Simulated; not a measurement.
## RaH2 (fluorite structure): a workflow

The computed numbers are results of PBE, scalar-relativistic (no spin polarisation) in a plane-wave PAW code at 600 eV, Γ-centred 10×10×10 mesh, 0.05 eV Gaussian smearing. The datasets are the program's generated set soft_2.

The start was a prototype's sites filled with these elements, not a measured cell.

The first cell:

```
Ra H
1.0
     0.00000    3.32100    3.32100
     3.32100    0.00000    3.32100
     3.32100    3.32100    0.00000
Ra H
1 2
Direct
  0.00000 0.00000 0.00000
  0.25000 0.25000 0.25000
  0.75000 0.75000 0.75000
```

The first steps of the search for zero pressure:

```
run  level    k-mesh        kind  V (Å³/atom)  P (GPa)  gap on the mesh (eV)
  1    PBE  10×10×10  fixed cell        24.42     -1.0                  1.65
  2    PBE  10×10×10  fixed cell        24.26     -0.8                  1.65
```

(1) At which volume does PBE reach zero pressure?

Answer:

(1) 23.44 Å³/atom, about 4.0 % under the start.

The steps that followed:

```
run  level    k-mesh        kind  V (Å³/atom)  P (GPa)  E − E(final) (meV/atom)  gap on the mesh (eV)
  3    PBE  10×10×10  fixed cell        23.44      0.0                      0.0                  1.63
```

Cell and atoms are those of this level's equilibrium.

The final structure (symmetry read at 0.01 Å). It takes space group Fm-3m (No. 225, cubic). The conventional cell has a = 6.552 Å, b = 6.552 Å, c = 6.552 Å, α = 90.00°, β = 90.00°, γ = 90.00°. Ra (site symmetry m-3m) is surrounded by 8 H at 2.84 Å. Around H (site symmetry -43m) lie 4 Ra at 2.84 Å. (Neighbours are counted to 15 % beyond the shortest distance.)

```json
{"atom": "Ra", "site": "4a", "symmetry": "m-3m", "x": "0.0000", "y": "0.0000", "z": "0.0000"}
{"atom": "H", "site": "8c", "symmetry": "-43m", "x": "0.2500", "y": "0.7500", "z": "0.7500"}
```

At the final geometry the gap, band path included, is 1.63 eV. The equation of state gives B0 = 25 GPa and B0′ = 3.7. The elastic tensor is positive definite (smallest eigenvalue 16.7 GPa). Against the elements' standard states, run alike and uncorrected, the formation energy is -0.38 eV/atom. The runs in the table took roughly 0.7 core-minutes.

**Reading the result.**

Formal charges Ra²⁺, H⁻ balance and leave closed shells on every ion, so a band insulator is expected, and the gap is 1.63 eV.

Bader charges against formal ones: Ra +1.45 (+2), H −0.72 (−1). The cations give up 72 % of the formal charge; Bader charges stay under formal ones because the anions' density reaches into the cations' basins.

Semilocal functionals underestimate band gaps, commonly by a third or more. Spin–orbit coupling, which matters for such heavy elements, is left out.
